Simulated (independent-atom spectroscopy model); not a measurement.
## Microprobe k-ratios of H₇ClO₃

Material: H₇ClO₃, density 1.436 g/cm³ (from a DFT-relaxed cell). Simulated microprobe data: single-scattering Monte Carlo (8000 tracks, Dirac elastic cross sections, Joy-Luo stopping), k-ratios against notional pure-element standards, absorption on the way out, no fluorescence or Coster-Kronig feeding. H to Be give no line. Absorption of lines under 1 keV comes from tables that are poor there, so their k-ratios are uncertain by tens of per cent; lines near an edge of the matrix are ill-defined too.

Beam 25 keV at normal incidence, take-off angle 40°.

```
 line  mass share (%)  k-ratio  k / mass fraction  escaping fraction  mean depth (nm)
Cl Kα            39.2    0.317               0.81               0.85             2900
 O Kα            53.0    0.114               0.22               0.09             3200
```

Run: 0.90 s of CPU time on 1 thread of Intel(R) Xeon(R) Processor @ 2.60GHz (shared host), peak memory 0.87 GiB. The time includes the standards where they had not yet been cached.
